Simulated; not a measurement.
ScAl$_{3}$: other elements on the same sites

The calculation used DFT PBEsol, scalar-relativistic, plane waves, PAW. (420 eV cutoff, 10×10×10 k-mesh, Gaussian smearing of 0.10 eV, no spin polarisation)

Reference structure (relaxed):

```cif
data_structure
_symmetry_space_group_name_H-M 'Pm-3m'
_symmetry_Int_Tables_number 221
_cell_length_a 4.0713
_cell_length_b 4.0713
_cell_length_c 4.0713
_cell_angle_alpha 90.000
_cell_angle_beta 90.000
_cell_angle_gamma 90.000
_cell_volume 67.48
loop_
_atom_site_label
_atom_site_type_symbol
_atom_site_symmetry_multiplicity
_atom_site_Wyckoff_symbol
_atom_site_fract_x
_atom_site_fract_y
_atom_site_fract_z
_atom_site_occupancy
Sc1 Sc 1 a 0.00000 0.00000 0.00000 1
Al1 Al 3 c 0.50000 0.00000 0.50000 1
```

Each substitution replaces an element on all its sites; cell and atoms are then relaxed within the symmetry of the start. The crystals needn't be the stable forms of their compositions. Lengths are those of the primitive cell. Mesh and smearing follow each crystal's size and gap, and all runs are without spin polarisation.

(1) Give the relaxed structure after Al→In.

(2) Give the relaxed structure after Al→Y.

Results:

(1)
```cif
data_structure
_symmetry_space_group_name_H-M 'Pm-3m'
_symmetry_Int_Tables_number 221
_cell_length_a 4.4518
_cell_length_b 4.4518
_cell_length_c 4.4518
_cell_angle_alpha 90.000
_cell_angle_beta 90.000
_cell_angle_gamma 90.000
_cell_volume 88.23
loop_
_atom_site_label
_atom_site_type_symbol
_atom_site_symmetry_multiplicity
_atom_site_Wyckoff_symbol
_atom_site_fract_x
_atom_site_fract_y
_atom_site_fract_z
_atom_site_occupancy
Sc1 Sc 1 a 0.00000 0.00000 0.00000 1
In1 In 3 c 0.50000 0.00000 0.50000 1
```
It takes space group Pm-3m (No. 221, cubic). The conventional cell has a = 4.452 Å, b = 4.452 Å, c = 4.452 Å, α = 90.00°, β = 90.00°, γ = 90.00°. Sc (site symmetry m-3m) has 12 In at 3.15 Å as nearest neighbours. In (site symmetry 4/mmm) is surrounded by 4 Sc at 3.15 Å and 8 In at 3.15 Å.

(2)
```cif
data_structure
_symmetry_space_group_name_H-M 'Pm-3m'
_symmetry_Int_Tables_number 221
_cell_length_a 4.8747
_cell_length_b 4.8747
_cell_length_c 4.8747
_cell_angle_alpha 90.000
_cell_angle_beta 90.000
_cell_angle_gamma 90.000
_cell_volume 115.83
loop_
_atom_site_label
_atom_site_type_symbol
_atom_site_symmetry_multiplicity
_atom_site_Wyckoff_symbol
_atom_site_fract_x
_atom_site_fract_y
_atom_site_fract_z
_atom_site_occupancy
Sc1 Sc 1 a 0.00000 0.00000 0.00000 1
Y1 Y 3 c 0.50000 0.00000 0.50000 1
```
Symmetry: Pm-3m, No. 221, cubic system. Conventional cell: a = 4.875 Å, b = 4.875 Å, c = 4.875 Å, α = 90.00°, β = 90.00°, γ = 90.00°. Sc (site symmetry m-3m) has 12 Y at 3.45 Å as nearest neighbours. Y (site symmetry 4/mmm) is surrounded by 4 Sc at 3.45 Å and 8 Y at 3.45 Å.

Time and hardware: 5 of the runs behind this (PBEsol cell relaxation; inputs of 4 atoms) took 11 to 39 s of wall time each (median 16 s), on one thread of Intel Xeon Platinum 8259CL (Skylake/Cascade Lake) or Intel Xeon Platinum 8488C (Sapphire Rapids). Launch command of the longest: `dft run input.yaml --threads 1 --pin off --max-ram 2560MiB --backend cpu --events-out ev --progress --plain --runs-dir out`. The hosts were shared with other jobs. The program was a development build.
